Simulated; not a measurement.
Consider the following.

CdIn2O4:
```xyz
14
Lattice="0.0000 4.5463 4.5463 4.5463 0.0000 4.5463 4.5463 4.5463 0.0000" Properties=species:S:1:pos:R:3 pbc="T T T"
In     1.1366     1.1366     1.1366
In     1.1366     3.4097     3.4097
In     3.4097     3.4097     1.1366
In     3.4097     1.1366     3.4097
O      3.2957     3.2957     3.2957
O      8.0700     5.5689     5.5689
O      5.7969     5.7969     3.2957
O      5.5689     8.0700     5.5689
O      3.2957     5.7969     5.7969
O      8.0700     8.0700     8.0700
O      5.7969     3.2957     5.7969
O      5.5689     5.5689     8.0700
Cd     4.5463     4.5463     4.5463
Cd     6.8195     6.8195     6.8195
```

This is the LDA-relaxed structure.

Problem. All from LDA (plane waves, PAW), unless another level is named. Estimate the electron effective mass.

Solution. 0.17 mₑ (isotropic).

Problem. What about the formation energy from the elements (no fitted shifts)?

Solution. -1.55 eV/atom.

Problem. Give the band gap.

Solution. 1.07 eV (indirect).

Problem. What about the valence-band maximum?

Solution. at L.

Problem. And the conduction-band minimum?

Solution. at Γ.

Space group Fd-3m (spinel). Symmetry was held in the LDA relaxation. The references are the lowest solids computed at this level, not always the standard phases (solids in place of the gases). Scalar-relativistic: spin–orbit coupling is off unless named, which matters more the heavier the elements.

Potentials: the later of the program's two PAW sets.
